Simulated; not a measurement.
Input:

Bi$_{2}$TeO$_{2}$:
```xyz
5
Lattice="4.0359 0.0000 0.0000 -2.0180 3.4952 0.0000 0.0000 0.0000 7.3304" Properties=species:S:1:pos:R:3 pbc="T T T"
Bi     2.0180     1.1651     5.8524
Bi     0.0000     2.3302     1.4780
Te     0.0000     0.0000     3.6652
O      2.0180     1.1651     0.8385
O      0.0000     2.3302     6.4919
```

This is the PBEsol-relaxed structure.

Q: All from PBEsol (plane waves, PAW), unless another level is named. Predict the Born charges (a third of the trace).

A: Bi +6.03, Te -3.33, O -4.37 e.

Q: Give the static dielectric constant ε0 (ions relaxed, cell fixed).

A: 64.6 (xx = yy), 277 (zz).

Q: And the electronic dielectric constant ε∞ (DFPT)?

A: 15.7 (xx = yy), 15.6 (zz).

Space group P-3m1. The start of the workflow was typed in or built on a structure type; neither database checked (COD, Materials Project) lists it. Whether it is the stable phase at ambient conditions was not checked. The cell was relaxed with PBEsol under the symmetry of its start; whether a distortion lowers the energy is not shown. The volume moved by 21 % from the start of the relaxation. Spin–orbit coupling is left out wherever it is not named.

Potentials: the earlier of the program's two PAW sets. The files were generated under PBE; for other functionals the program regenerates the frozen cores, and for LDA and PBEsol the local potential too.
